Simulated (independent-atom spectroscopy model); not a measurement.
Photoelectron survey of InGe₂SbTe₅

Material: InGe₂SbTe₅, density 6.03 g/cm³ (from a DFT-relaxed cell). Simulated survey. Each area is atoms × Dirac-Hartree-Slater cross section × dipole angular factor (unpolarised light) × TPP-2M mean free path, with flat transmission and tabulated elemental binding energies, so there are no chemical shifts. The TPP-2M gap parameter is set to 0, which shortens the paths if the solid is an insulator. At this photon energy non-dipole terms are ignored and TPP-2M is extrapolated. Listed are full shells bound by more than 14 eV, with kinetic energy above 150 eV and area above 1 % of the strongest (a doublet is listed only if both partners pass the cuts on binding and kinetic energy, and then whole if its stronger partner passes 1 %); Auger lines and the 2s levels of N, O and F are left out, and shallow levels are bands in real solids.

Conditions: photon energy 5414.7 eV, 45° between source and analyser.

| binding energy (eV) | assignment | relative intensity |
| --- | --- | --- |
| 40.4 | Te 4d5/2 | 3.5 |
| 41.9 | Te 4d3/2 | 2.5 |
| 73.5 | In 4p | 2.1 |
| 95.6 | Sb 4p | 2.6 |
| 103.3 | Te 4p | 14.4 |
| 120.8 | Ge 3p3/2 | 2.3 |
| 124.9 | Ge 3p1/2 | 1.3 |
| 153.2 | Sb 4s | 1.0 |
| 169.4 | Te 4s | 5.6 |
| 180.1 | Ge 3s | 2.5 |
| 443.9 | In 3d5/2 | 3.0 |
| 451.4 | In 3d3/2 | 2.1 |
| 528.2 | Sb 3d5/2 | 3.9 |
| 537.5 | Sb 3d3/2 | 2.7 |
| 573.0 | Te 3d5/2 | 21.7 |
| 583.4 | Te 3d3/2 | 15.4 |
| 665.3 | In 3p3/2 | 7.2 |
| 703.2 | In 3p1/2 | 4.0 |
| 766.4 | Sb 3p3/2 | 8.3 |
| 812.7 | Sb 3p1/2 | 4.6 |
| 820.8 | Te 3p3/2 | 44.0 |
| 827.2 | In 3s | 3.9 |
| 870.8 | Te 3p1/2 | 24.4 |
| 940.0 | Sb 3s | 4.3 |
| 1006.0 | Te 3s | 22.3 |
| 1217.0 | Ge 2p3/2 | 15.1 |
| 1248.1 | Ge 2p1/2 | 8.2 |
| 1414.6 | Ge 2s | 12.8 |
| 3730.0 | In 2p3/2 | 22.3 |
| 3938.0 | In 2p1/2 | 11.3 |
| 4132.0 | Sb 2p3/2 | 21.2 |
| 4238.0 | In 2s | 6.1 |
| 4341.0 | Te 2p3/2 | 100.0 |
| 4380.0 | Sb 2p1/2 | 10.1 |
| 4612.0 | Te 2p1/2 | 45.4 |
| 4698.0 | Sb 2s | 4.5 |
| 4939.0 | Te 2s | 17.3 |

Question: How do the shares of the listed intensity compare with the atomic fractions?

Answer: Te: 65.4 % of the intensity, 55.6 % of the atoms; Sb: 13.1 % of the intensity, 11.1 % of the atoms; In: 12.9 % of the intensity, 11.1 % of the atoms; Ge: 8.7 % of the intensity, 22.2 % of the atoms. Subshell cross sections and mean free paths differ from peak to peak.
